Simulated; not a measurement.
## What DFT gives for BiCN2

```yaml
crystal:
  lattice:
    - [5.62741, -0.06516, 0.06185]
    - [-0.13767, 12.10356, 0.09577]
    - [0.04307, 0.03157, 3.87149]
  atoms:
    - { symbol: N, position: [0.42728, 0.14329, 0.47867] }
    - { symbol: N, position: [0.57158, 0.85549, 0.97917] }
    - { symbol: N, position: [0.07108, 0.64339, 0.97094] }
    - { symbol: N, position: [0.92594, 0.35412, 0.47942] }
    - { symbol: C, position: [0.62323, 0.10218, 0.46622] }
    - { symbol: C, position: [0.37481, 0.89768, 0.95857] }
    - { symbol: C, position: [0.87901, 0.60131, 0.95460] }
    - { symbol: C, position: [0.11615, 0.39855, 0.46998] }
    - { symbol: Bi, position: [0.10577, 0.13449, 0.99949] }
    - { symbol: Bi, position: [0.90013, 0.86691, 0.49939] }
    - { symbol: Bi, position: [0.39537, 0.63288, 0.49650] }
    - { symbol: Bi, position: [0.60284, 0.36523, 0.00515] }
    - { symbol: N, position: [0.82822, 0.06174, 0.45325] }
    - { symbol: N, position: [0.17029, 0.94169, 0.95005] }
    - { symbol: N, position: [0.66840, 0.56133, 0.95034] }
    - { symbol: N, position: [0.32873, 0.43939, 0.44890] }
```

Method: LDA, no spin polarisation; PAW, plane waves to 420 eV, 3×2×5 (shifted by 0.5, 0, 0 steps) mesh, fermi-dirac occupations (width 0.1 eV), atoms fixed.

Electronic structure: It is a metal, with about 7.5 states/eV a cell as the mean within 0.25 eV of the Fermi level, mostly Bi p (67 %).
Formation energy: 0.38 eV an atom against the elements' usual phases (free molecules for gases, crystals otherwise, with no correction for O₂ or N₂), so at this geometry it isn't bound against them. Relaxing would lower it.
Stress: The pressure is -6.1 GPa (compression positive), so with the atoms held at these fractions the cell would first shrink; the forces are large, so a full relaxation may end otherwise. The principal stresses -11.3, -3.7, -3.2 GPa differ, so its shape would change too.
Forces: The largest is on C8: 3.04 eV/Å, components (2.87, 0.95, -0.32). It makes 171° with the line to a nearest neighbour, N4 at 1.19 Å, pointing away from it.

Origin: a cell with some sites substituted, so it need not be a known compound. Caveats: many states at the Fermi level without spin polarisation, so a magnetic state may lie lower; the k mesh is coarse if the cell is a metal; atoms or cell far from equilibrium.

Time and hardware: the run behind this (16 atoms in its input) took 1.8 min on 2 threads (processor not recorded). The program was a development build.
